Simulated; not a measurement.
Data sheet: As (DFT)

As:
```
As
1.0
    4.54639     0.00000     0.00000
   -2.27320     3.93729     0.00000
    0.00000     0.00000     5.65154
As
4
Direct
  0.33333   0.66667   0.03189
  0.66667   0.33333   0.53189
  0.66667   0.33333   0.96811
  0.33333   0.66667   0.46811
```

Space group P6_3/mmc (No. 194); conventional cell a = b = 4.5464 Å, c = 5.6515 Å, α = β = 90.00°, γ = 120.00°.

Method: PBEsol (plane waves, PAW). The cell and atoms are relaxed at this level. Other levels are named where they apply.

**Cell and energy**

```json
{
  "volume_per_atom": "25.29 Å³",
  "density": "4.92 g/cm³"
}
```

**Electronic structure**

```json
{
  "electronic_character": "metallic (no gap)",
  "Density of states at the Fermi level": "0.31 states/eV per atom (mean over ±0.08 eV)"
}
```

**Mechanics**

```json
{
 "Bulk modulus (Birch–Murnaghan fit)": "44.2 GPa",
 "Pressure derivative B′": "3.8",
 "Elastic constants (relaxed ions, GPa)": "C11 = 78.6, C12 = 93.1, C13 = 3.3, C33 = 83.4, C44 = 13.3",
 "mechanical_stability": "unstable (C has a negative eigenvalue)"
}
```

**Phonons**

```json
{
 "highest_zone_centre_frequency": "225 cm⁻¹",
 "zone_centre_stability": "no imaginary mode at Γ"
}
```

A made-up cell: these elements were put on the sites of a structure type; neither database checked (COD, Materials Project) lists it. It is not the phase usual at ambient conditions (space group No. 166). The cell was relaxed with PBEsol under the symmetry of its start. As this level gives no gap, shear constants depend on the k-mesh and smearing (Fermi–Dirac, 0.1 eV here). As this level gives no gap, phonon frequencies hold no LO–TO term and depend on the k-mesh and smearing (Fermi–Dirac, 0.1 eV here). Scalar-relativistic: spin–orbit coupling is off unless named, which matters more the heavier the elements.

Potentials: the earlier of the program's two PAW sets. The files were generated under PBE; for other functionals the program regenerates the frozen cores, and for LDA and PBEsol the local potential too.
